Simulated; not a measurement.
Total density of states per atom from r²SCAN in a plane-wave PAW code, in 0.25 eV bins, energy from the Fermi level:

(E (eV), states/eV/atom): (-7.85, 0.00); (-7.60, 0.00); (-7.35, 0.00); (-7.10, 0.03); (-6.85, 0.22); (-6.60, 0.92); (-6.35, 5.57); (-6.10, 8.91); (-5.85, 1.06); (-5.60, 0.68); (-5.35, 0.62); (-5.10, 2.30); (-4.85, 2.09); (-4.60, 1.35); (-4.35, 1.04); (-4.10, 0.74); (-3.85, 0.30); (-3.60, 0.11); (-3.35, 0.04); (-3.10, 0.01); (-2.85, 0.00); (-2.60, 0.00); (-2.35, 0.00); (-2.10, 0.02); (-1.85, 0.04); (-1.60, 0.09); (-1.35, 0.15); (-1.10, 0.19); (-0.85, 0.25); (-0.60, 0.32); (-0.35, 0.42); (-0.10, 0.55); (0.15, 0.78); (0.40, 0.93); (0.65, 4.45); (0.90, 8.14); (1.15, 1.24); (1.40, 1.00); (1.65, 1.09); (1.90, 1.17); (2.15, 1.30); (2.40, 1.34); (2.65, 1.35); (2.90, 1.40); (3.15, 1.45); (3.40, 1.41); (3.65, 1.11); (3.90, 1.08); (4.15, 1.15); (4.40, 0.99); (4.65, 0.63)

Q: Pick the material that matches.
(A) Na2PdSe2, Cmc2_1 (Pearson symbol oS20)
(B) MnCuSe4, P2_1/c (Mn on 2a, Cu on 2d, Se on 4e, Se on 4e)
(C) GdSe, rock salt
(D) PbSe, rock salt

A: C, GdSe, rock salt. Within 0.5 eV of the Fermi level: Gd 5d 57 %, Gd 4f 31 %, outside the projected shells 5 %. Projections are on Löwdin-orthogonalised atomic valence shells; empty p or d shells of many metals are not among them.

Space group Fm-3m (rock salt). The workflow started from an entry of the Crystallography Open Database (COD). Its standing as an ambient phase is unchecked. The cell was relaxed with r²SCAN under the symmetry of its start; its stability against distortions is not shown here. Magnetic state: ferromagnetic, the only order run, not a proven ground state. The cell computed holds one magnetic atom, so no antiferromagnetic order was within reach. The 4f shell is in the valence, and the state reached may lie above the lowest one. Other orbital occupations within this spin state were not tried. No Hubbard U is applied. The compound may be a true metal, but semilocal functionals without U, or a wrong spin order, can also close a gap. Spin–orbit coupling is left out wherever it is not named.

Potentials: the later of the program's two PAW sets.
